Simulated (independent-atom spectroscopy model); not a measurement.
Calculated thin-foil intensities (RBEB ionisation, xraylib yields and rates) for an ideal detector. Only a fixed set of main lines is modelled (Kα, Kβ; from Sc Lℓ, Lη, Lα, Lβ1-4,6,15, Lγ1-3; from Gd Mα and Mβ, which are rough), and Siegbahn partners within 80 eV are merged at their weighted mean. Lines under 0.5 % are left out. Conditions: 200 keV beam, spectrum up to 10 keV.

Q: Every element of the compound shows at least one peak. Which elements are present, and in what ratio?

| energy (keV) | relative intensity |
| --- | --- |
| 1.405 | 76.4 |
| 1.449 | 26.1 |
| 2.121 | 100.0 |
| 2.203 | 53.7 |
| 3.188 | 3.4 |
| 3.437 | 1.1 |
| 3.604 | 91.5 |
| 3.844 | 40.0 |
| 3.915 | 15.4 |
| 3.980 | 0.71 |
| 4.101 | 11.6 |
| 4.349 | 5.1 |
| 4.600 | 3.1 |
| 6.151 | 2.7 |
| 6.944 | 62.5 |
| 7.058 | 0.74 |
| 7.745 | 5.2 |
| 7.811 | 27.4 |
| 7.909 | 0.63 |
| 7.939 | 7.1 |
| 8.189 | 10.6 |
| 8.494 | 3.3 |
| 9.088 | 4.8 |
| 9.412 | 3.0 |
| 9.628 | 6.8 |
| 9.713 | 59.6 |

In this model the signal per atom, relative to the largest, is 0.764 for the peak at 1.405, 1.00 for the peak at 2.121, 0.687 for the peak at 3.604.

A: Er₃Sb₄Au₃. Assignments: 1.405 Er Mα1,2, 1.449 Er Mβ, 2.121 Au Mα1,2, 2.203 Au Mβ, 3.188 Sb Lℓ, 3.437 Sb Lη, 3.604 Sb Lα1,2, 3.844 Sb Lβ1, 3.915 Sb Lβ3,4, 3.980 Sb Lβ6, 4.101 Sb Lβ2,15, 4.349 Sb Lγ1, 4.600 Sb Lγ2,3, 6.151 Er Lℓ, 6.944 Er Lα1,2, 7.058 Er Lη, 7.745 Er Lβ4, 7.811 Er Lβ1, 7.909 Er Lβ6, 7.939 Er Lβ3, 8.189 Er Lβ2,15, 8.494 Au Lℓ, 9.088 Er Lγ1, 9.412 Er Lγ2,3, 9.628 Au Lα2, 9.713 Au Lα1. Intensity over signal per atom gives Er 76.4/0.764 ≈ 100, Au 100.0/1.00 ≈ 100, Sb 91.5/0.687 ≈ 130, in the ratio 3 : 3 : 4.
